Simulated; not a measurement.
Question: BaTiO$_{3}$ in space group Amm2 (No. 38; Ba on 2a, Ti on 2b, O on 4e, O on 2a) is relaxed with DFT-LDA with PAW potentials. What lattice parameters of the conventional cell result?

Answer: a = 3.924 Å, b = 5.588 Å, c = 5.598 Å.

Question: Give the free coordinates with the occupied sites.

Answer: In one choice of origin and axes:

```tsv
atom	site	symmetry	x	y	z
Ba	2a	mm2	0.0000	0.0000	0.9983
Ti	2b	mm2	0.5000	0.5000	0.9883
O	4e	m..	0.5000	0.2472	0.2617
O	2a	mm2	0.0000	0.0000	0.5101
```

Question: Is it a metal or does it have a gap at this level?

Answer: A gap of 2.03 eV, indirect.

This is a known low-temperature phase of the composition, computed here at zero pressure and temperature. Symmetry was held in the LDA relaxation. At this level the phase is dynamically unstable (imaginary phonons). The run is not spin-polarised. Spin–orbit coupling is left out wherever it is not named.

Potentials: the earlier of the program's two PAW sets. The files were generated under PBE; for other functionals the program regenerates the frozen cores, and for LDA and PBEsol the local potential too.
